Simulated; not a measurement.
What settings do to one calculation: W started on a Zr site in cubic perovskite SrZrO3, 10 atoms, charge +2

unnamed code (PAW, plane waves), atoms fixed. The base input:

```yaml
crystal:
  lattice:
    - [8.260000, 0.000000, 0.000000]
    - [0.000000, 4.130000, 0.000000]
    - [0.000000, 0.000000, 4.130000]
  atoms:
    - { symbol: Sr, position: [0.988473, 0.978301, 0.964734] }
    - { symbol: Sr, position: [0.503820, 0.995889, 0.015600] }
    - { symbol: W, position: [0.248548, 0.482410, 0.510696] }
    - { symbol: Zr, position: [0.748473, 0.478445, 0.532565] }
    - { symbol: O, position: [0.247113, 0.502525, 0.009622] }
    - { symbol: O, position: [0.751314, 0.520728, 0.998434] }
    - { symbol: O, position: [0.999205, 0.511054, 0.475416] }
    - { symbol: O, position: [0.500850, 0.499371, 0.494354] }
    - { symbol: O, position: [0.259765, 0.014775, 0.507403] }
    - { symbol: O, position: [0.739972, 0.993016, 0.482484] }
kpoints:
  mp_grid: { grid: [2, 2, 2], shift: [0.5, 0.5, 0.5] }
hamiltonian:
  xc: pbesol
total_charge: 2
scf:
  occupations: { method: fermi_dirac, width: 0.01 }
output:
  forces: true
  eigenvalues: true
  populations: true
  charged_corrections: { epsilon: 30 }
```

Command:

```sh
dft run in.yaml --threads 8 --pin off --max-ram 118750MiB --runs-dir r --events-out ev --progress --plain --backend cuda --devices 0,
```

It converged in 9 iterations and 1.6 s of wall time on one NVIDIA GB300 with 8 processor threads, on a host shared with other runs; peak host memory 1.6 GiB; largest force component 5.82 eV/Å. The cutoff was the default, 420 eV. The base isn't a converged reference: it has few k points, and its atoms are unrelaxed. Each run below changes the keys shown and caps the iterations.

```tsv
run	changed	ending	iterations	free energy less the base (meV per atom)	rms change of forces (eV/Å)	change of pressure (GPa)	wall time (s, shared host)
1	mixing beta 0.2, width 2.0 eV, max_iter 100, total_charge 3	converged	14	other zero	2.285	–	1.9 GPU
2	dr2_threshold 0.001, max_iter 70	converged	6	0.0	0.001	–	1.5 GPU
3	width 0.03 eV, accuracy low (cutoff and grids as in the base), max_iter 90	converged	9	0.0	0.000	–	1.5 GPU
4	dispersion rvv10, xc rpbe, max_iter 70	refused	–	–	–	–	–
5	ecutrho_ratio 8, max_iter 60	converged	9	0.0	0.000	–	2.2 GPU
6	dispersion d3bjatm, max_iter 100	converged	9	other zero	0.001	–	1.8 GPU
7	ecutwfc 120 eV, max_iter 70, k points a 2×2×2 mesh centred on Γ	converged	9	27996.8	2.702	–	2.1 GPU
8	occupations methfessel_paxton, accuracy low (cutoff and grids as in the base), max_iter 100	converged	9	0.0	0.000	–	1.7 GPU
```

«Other zero»: another functional, charge or dispersion term moves the zero of energy, so the difference says nothing of accuracy.

Which changes leave the result alone, and which of the same physical model moves the forces most?

The forces move by under 0.002 eV/Å in runs 2, 3, 5, 8. Run 7 (ecutwfc 120 eV, max_iter 70, k points a 2×2×2 mesh centred on Γ) moves them most among the runs with the same functional, charge and dispersion term, by 2.702 eV/Å.

Why did some runs give no result?

- run 4: inconsistent input (hamiltonian.dispersion, hamiltonian.xc): `dispersion: rvv10` has no canonical (b, C) pairing for the chosen semilocal exchange/correlation — only rPW86-x + PBE96-c (the original rVV10) and r²SCAN are tabulated
